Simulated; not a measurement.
Suppose HoBiO₃ takes space group Pm-3m (No. 221), with Ho on 1b; Bi on 1a; O on 3c.

Method: DFT PBE, scalar-relativistic, plane waves, PAW, and for the lanthanide a 4f-in-core norm-conserving potential. Cutoff 690 eV, Γ-centred mesh, Gaussian smearing, no spin polarisation.

Energies over the elements count from the elements' standard structures at the same level (O₂ as a molecule), with no fitted energy shifts.

**Question.** Predict the relaxed structure.

**Answer.**

Space group Pm-3m (No. 221). a = 4.307 Å, b = 4.307 Å, c = 4.307 Å, α = 90.00°, β = 90.00°, γ = 90.00°
| atom | site | symmetry | x | y | z |
| --- | --- | --- | --- | --- | --- |
| Ho | 1b | m-3m | 0.5000 | 0.5000 | 0.5000 |
| Bi | 1a | m-3m | 0.0000 | 0.0000 | 0.0000 |
| O | 3c | 4/mm.m | 0.0000 | 0.5000 | 0.5000 |

It has the cubic perovskite type. Ho is surrounded by 6 O at 2.15 Å and 8 Bi at 3.73 Å; Bi has 12 O at 3.05 Å and 8 Ho at 3.73 Å; around O lie 2 Ho at 2.15 Å, 4 Bi at 3.05 Å and 8 O at 3.05 Å.

**Question.** And its energy and gap?

**Answer.** The energy over the elements is −1.78 eV/atom and the gap on the 10×10×10 mesh of the 5-atom cell is 0 eV (the bands overlap slightly).

The last run used Gaussian smearing of 0.10 eV. These runs have no spin–orbit coupling, which can matter for Bi. The zero gap may come from the functional, which often closes small gaps, or the cell may be a true semimetal. A structure relaxed within its symmetry needn't be a true minimum. Another cell of HoBiO3 relaxed alike, in P-6m2, lies 254 meV/atom lower, so this cell isn't the stable form at this level.

The lanthanide is trivalent by construction, without f bands, f moments or other valences. The reference runs of the other elements, and any phases without the lanthanide, used 420 eV, which shifts energies against them by under 10 meV/atom. The lanthanide's reference is the lowest of its hcp, dhcp and fcc cells.

Wall times with 5 atoms in the input, where recorded: PBE single point, 7.6 s; PBE cell relaxation (3 runs), 37 s to 3.4 min each. They ran on one thread of Intel Xeon at 2.5 GHz (Skylake/Cascade Lake). Launch command: `dft run input.yaml --threads 1 --pin off --max-ram 2560MiB --backend cpu --events-out ev --progress --plain --runs-dir out`. The times give a sense of scale, and aren't a controlled comparison. The hosts were shared, so the times are rough. The program was a development build.
